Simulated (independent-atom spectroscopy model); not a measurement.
Simulated: refractive index n = 1 − δ + i β from Henke atomic scattering factors, independent atoms; the tables cover 30 eV to 30 keV.

The intended calculation: La₂MgSe₄, density 4.518 g/cm³, photon energy 12398.4 eV.

Q: This was typed. What does the program do?

```yaml
formula: La4MgSe2
density: 4.518   # g/cm3
photon_energy: 12398.4   # eV
```

A: It runs and returns δ = 4.993e-06, β = 3.339e-07. The atom counts were typed in reverse order, La₄MgSe₂ for La₂MgSe₄. The sound input gives δ = 4.909e-06 and β = 2.324e-07.
